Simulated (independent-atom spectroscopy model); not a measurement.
## X-ray reflectivity of InP / MgO

Simulated: specular X-ray reflectivity by Parratt recursion with Névot-Croce roughness and Henke factors; no beam divergence or background; θ is the grazing angle of incidence, not 2θ. Photon energy 8047.8 eV; layers from the top.

```
layer  density (g/cm³)  thickness (nm)  roughness of its top (nm)
  InP             4.28            3.56                       0.83
  MgO             3.58       substrate                       0.26
```

(θ (°), log₁₀ R): (0.100, -0.02), (0.150, -0.04), (0.200, -0.05), (0.250, -0.08), (0.300, -0.83), (0.350, -1.36), (0.400, -1.70), (0.450, -1.97), (0.500, -2.19), (0.550, -2.39), (0.600, -2.57), (0.650, -2.74), (0.700, -2.90), (0.750, -3.06), (0.800, -3.21), (0.850, -3.36), (0.900, -3.52), (0.950, -3.68), (1.000, -3.85), (1.050, -4.02), (1.100, -4.20), (1.150, -4.38), (1.200, -4.58), (1.250, -4.78), (1.300, -5.00), (1.350, -5.21), (1.400, -5.43), (1.450, -5.62), (1.500, -5.78), (1.550, -5.89), (1.600, -5.96), (1.650, -6.00), (1.700, -6.02), (1.750, -6.05), (1.800, -6.09), (1.850, -6.14), (1.900, -6.21), (1.950, -6.28), (2.000, -6.37), (2.050, -6.47)

The reflectivity stays below one half from 0.3° on. Away from its ends the grid shows no minima deeper than 0.02 in log₁₀ R, and log₁₀ R is -6.5 at 2.05°.
